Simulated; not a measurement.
This cell of hypothetical SnO2 (space group P4_2/nmc) is off equilibrium:

```yaml
crystal:
  lattice:
    - [3.51330, 0.00000, 0.00000]
    - [0.00000, 3.51330, 0.00000]
    - [0.00000, 0.00000, 5.76193]
  atoms:
    - { symbol: Sn, position: [0.00000, 0.00000, 0.00000] }
    - { symbol: Sn, position: [0.50000, 0.50000, 0.50000] }
    - { symbol: O, position: [0.00000, 0.50000, 0.18202] }
    - { symbol: O, position: [0.00000, 0.50000, 0.68202] }
    - { symbol: O, position: [0.50000, 0.00000, 0.31798] }
    - { symbol: O, position: [0.50000, 0.00000, 0.81798] }
```

Computed with PBEsol (plane waves to 420 eV, PAW, scalar-relativistic). k mesh 9×9×6 (Γ-centred), Fermi-Dirac smearing 0.05 eV. Energies are smeared free energies. Stress and pressure are positive under compression. As the atoms are clamped, bonds stretch with the cell, which overstates energies and stresses. SnO2 was placed on the given prototype; in this space group it isn't among the measured cells at hand, so it is a hypothetical phase, unless it forms under other conditions; the measured ambient cells at hand have space group No. 136. SnO2 was relaxed with its symmetry unable to fall.

Give the stress tensor in GPa and the pressure.


```
   -0.1      0.0      0.0
    0.0     -0.1      0.0
    0.0      0.0    -14.4
```
The pressure, a third of the trace, is -4.9 GPa.

It is the relaxed cell deformed to V/V₀ = 1.040, (c/a)/(c/a)₀ = 1.080, c along z, fractional positions held. What is its energy relative to the relaxed cell?

35.7 meV/atom.

(Under strain, the slope of the energy per volume gives the stress and its curvature an elastic modulus.)
